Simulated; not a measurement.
Question: Ga₂Pt (fluorite or antifluorite type, space group No. 225) is relaxed with PBE (plane waves, PAW). What lattice parameters of the conventional cell result?

Answer: a = 6.008 Å.

Space group Fm-3m (fluorite or antifluorite type). The workflow started from an entry of the Crystallography Open Database (COD). Its standing as an ambient phase is unchecked. Symmetry was held in the PBE relaxation; whether a distortion lowers the energy is not shown. No spin polarisation was allowed. Scalar-relativistic: spin–orbit coupling is off unless named, which matters more the heavier the elements.

Potentials: the later of the program's two PAW sets.
